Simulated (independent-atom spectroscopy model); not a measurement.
## Ba₄Y₂Cu₇O₁₅: X-ray fluorescence

Material: Ba₄Y₂Cu₇O₁₅, density 6.062 g/cm³ (from a DFT-relaxed cell). Calculated with the Sherman equation for a thick sample under monochromatic light: primary fluorescence only, ideal detector. Only a fixed set of main lines is modelled (Kα, Kβ; from Sc Lℓ, Lη, Lα, Lβ1-4,6,15, Lγ1-3; from Gd Mα and Mβ, which are rough), and Siegbahn partners within 80 eV are merged at their weighted mean. Lines under 1 keV or 0.3 % are left out.

Input settings:

```yaml
task: "xrf"
elements: ["Ba", "Y", "Cu", "O"]
counts: [4, 2, 7, 15]
density: 6.062   # g/cm^3
photon_energy: 8.048   # keV
incidence_angle: 30   # deg
take_off_angle: 60   # deg
```

Conditions: 8.048 keV photons, incidence 30°, take-off 60° from the surface.

```tsv
energy (keV)	assignment	relative intensity	depth (μm)
1.922	Y Lα1,2	1.1	0.63
1.996	Y Lβ1	0.58	0.69
3.954	Ba Lℓ	3.2	2.1
4.331	Ba Lη	1.5	2.4
4.465	Ba Lα1,2	100.0	2.5
4.827	Ba Lβ1	60.3	2.8
4.897	Ba Lβ3,4	20.2	2.8
4.994	Ba Lβ6	1.0	2.9
5.157	Ba Lβ2,15	18.8	3.0
5.531	Ba Lγ1	8.7	2.4
5.804	Ba Lγ2,3	3.8	2.3
```

The depth is the 1/e sampling depth of each line in this geometry.

No peak is listed for Cu, O: its lines are not excited, lie outside the range or fall under the cut.
